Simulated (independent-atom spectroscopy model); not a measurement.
Ion backscattering of Li₄CoOF₅

Material: Li₄CoOF₅, density 2.905 g/cm³ (from a DFT-relaxed cell). Simulated ion backscattering from a thin film (Rutherford cross sections with L'Ecuyer screening, mean atomic weights, no energy loss or resonances); ideal resolution, and atoms about as light as the ion give no peak.

Conditions: 2 MeV ⁴He ions, scattering angle 160°.

```tsv
energy (keV)	assignment	relative intensity	kinematic factor	cross section (b/sr)
155	Li	2.3	0.0773	0.00575
742	O	7.9	0.3708	0.0780
872	F	51.6	0.4360	0.102
1536	Co	100.0	0.7681	0.991
```

Q: How do the shares of the listed intensity compare with the atomic fractions?

A: Co: 61.8 % of the intensity, 9.1 % of the atoms; F: 31.9 % of the intensity, 45.5 % of the atoms; O: 4.9 % of the intensity, 9.1 % of the atoms; Li: 1.4 % of the intensity, 36.4 % of the atoms. The Rutherford cross section grows roughly as Z².
